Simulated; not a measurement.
## Calculated with an electronic-structure code: YSi2Ir2, settings compared

The command:

```bash
dft run input.yaml --threads 1 --pin off --max-ram 2560MiB --backend cpu --events-out ev --progress --plain --runs-dir out
```

The input file (plane waves):

```yaml
crystal:
  lattice:
    - [0.0, 4.092523, 0.0]
    - [4.092523, 0.0, 0.0]
    - [2.046261, 2.046261, -5.034614]
  atoms:
    - { symbol: Si, position: [0.372, 0.372, 0.256] }
    - { symbol: Si, position: [0.628, 0.628, 0.744] }
    - { symbol: Ir, position: [0.75, 0.25, 0.5] }
    - { symbol: Ir, position: [0.25, 0.75, 0.5] }
    - { symbol: "Y", position: [0.0, 0.0, 0.0] }
  symmetry: { tolerance: 0.0003 }
kpoints:
  mp_grid: { grid: [5, 5, 5], shift: [0, 0, 0] }
magnetization:
  spin_polarized: false
scf:
  occupations: { method: fermi_dirac }
hamiltonian:
  pseudopotentials: { kind: paw }
  xc: pbe
basis:
  ecutwfc: 420
output:
  forces: true
  stress: true
  eigenvalues: true
```

Origin of the cell: a known structure type with other elements, at an estimated volume, so it need not be a known compound.

The smearing width isn't typed, so it takes its default of 0.1 eV.

Output of this run (shortened):

```
Pseudopotentials: kind: paw
Pseudopotential: Si, paw, valence charge 4, recommended cutoff 420 eV (normal), Si.paw
Pseudopotential: Ir, paw, valence charge 17, recommended cutoff 420 eV (normal), Ir.paw
Pseudopotential: Y, paw, valence charge 11, recommended cutoff 420 eV (normal), Y.paw
Functional definition: PBE
  exchange = pbe_x(kappa = kappa, mu = beta*pi^2/3)
  correlation = pbe_c(beta = beta)
Crystal: 5 atoms, lattice volume = 84.323 Å³
Basis set: ecut = 420 eV, 1677 PW (Γ), exchange–correlation on 60×60×80 points (8 copies of the dense FFT grid, shifted against one another)
Bands: 32, of which v1, the nominal top of the filled ones, is band 27 counted from 1 (26 counted from 0)
Symmetry: 16 space group operations
Space group: I4/mmm (ITA 139), of the structure as read, at distance tolerance 1.3e-3 Å
[… 7 lines left out …]
Initial density: superposition of atomic densities (neutral atoms: chi_scale 0, normalization atom), corrected by the library's trained network
Functional: x = pbe(κ = 0.804, μ = 0.219515), c = pbe(β = 0.066725)
SCF iter   1: F=—  HF=-28996.277523 eV  Δρ=2.84e-3  dr2=8.66e-3
SCF iter   2: F=—  HF=-28996.277586 eV  Δρ=1.69e-3  dr2=4.42e-3
SCF iter   3: F=—  HF=-28996.276633 eV  Δρ=3.86e-4  dr2=2.50e-4
SCF iter   4: F=—  HF=-28996.276566 eV  Δρ=1.36e-4  dr2=2.73e-5
SCF iter   5: F=—  HF=-28996.276580 eV  Δρ=3.21e-5  dr2=7.31e-7
SCF iter   6: F=-28996.276580 eV  HF=-28996.276580 eV  Δρ=5.63e-6  dr2=2.19e-8
SCF 1 converged in 6 iterations: F = -28996.276580 eV  dr2 = 2.19e-8
SCF converged after 6 iterations
Free energy (F): -28996.276580 eV
Harris-Foulkes:  -28996.276580 eV  (|F-HF|=1.70e-9)
Internal energy: -28996.229645 eV  (E = F + TS)
E sigma→0 (E₀):  -28996.253112 eV
Entropy (-TS):   -0.046935 eV (-9.387 meV/atom)
Fermi energy:    16.000194 eV
--- Per-component energies (eV) ---
  E_band       = -469.448167
  E_kinetic    = 1641.054759
  E_local      = -4482.980507  (includes V_loc(G=0)·N_el)
  E_nonlocal   = 244.077251
  E_hartree    = 1775.263024
  E_xc         = -824.779568
  E_vxc        = -899.669634  (∫ρ·V_xc dr)
  E_paw        = -22297.941312  (= ΣΔE_a)
  E_vpaw       = -522.458753  (= ΣTr[D̂ρ^β])
  E_aug_tail   = 0.000163  (compensation charges beyond the density's cutoff)
  E_ewald      = -5050.923455
  E_smearing   = -0.046935  (= −TS)
  Σ components = -28996.276580   (vs F -28996.276580, Δ=0.00e0)
--- Forces (eV/Å), atoms counted from 1 ---
  atom   1  Si     0.000000     0.000000     1.300124
  atom   2  Si    -0.000000    -0.000000    -1.300124
  atom   3  Ir     0.000000     0.000000     0.000000
  atom   4  Ir    -0.000000    -0.000000    -0.000000
  atom   5  Y      0.000000     0.000000     0.000000
  max |Σ_I F_I| component: 2.22e-16 eV/Å
--- Stress (GPa, compression-positive) ---
       -0.173764       0.000000       0.000000
        0.000000      -0.173764       0.000000
        0.000000       0.000000       0.076814
  P = ⅓ Tr σ = -0.0902 GPa (-0.902 kbar)
```

The same input was run again with these changes:

1. `kpoints.mp_grid.shift` [0, 0, 0] → [0.5, 0.5, 0.5]
2. `hamiltonian.xc` pbe → rpbe
3. `basis.ecutwfc` 420 → "500 eV"; `hamiltonian.hubbard` default → { sites: [{ species: Ir, l: d, u_eff: 2.0 }], double_counting: fll }
4. `crystal.atoms[0].symbol` Si → Xx; `scf.max_iter` default → 100

```
 run            end  SCF iterations  P (GPa)  max force component (eV/Å)  moment (μB)  ΔE(σ→0) (meV/atom)
base      converged               6    -0.09                       1.300            –                   0
   1      converged               6    -0.08                       1.235            –                1.69
   2      converged               6     2.71                       1.399            –                   –
   3      converged               8    -0.36                       1.205            –                   –
   4  input refused               0        –                           –            –                   –
```

Energies are compared only where functional, datasets, charge and starting cell are the same.

Caveats of the base run: no moments, though an odd count or open d shells may carry them; no spin-orbit coupling, though heavy elements are present; the k mesh is coarse if the cell is a metal.

Run 1: the k mesh keeps only part of the crystal's symmetry.
Run 2: forces of this functional can be a tenth off on datasets made under PBE.

The base run ran for 3.2 s of wall time on 1 CPU thread(s) of a shared host, from the program's own first density.
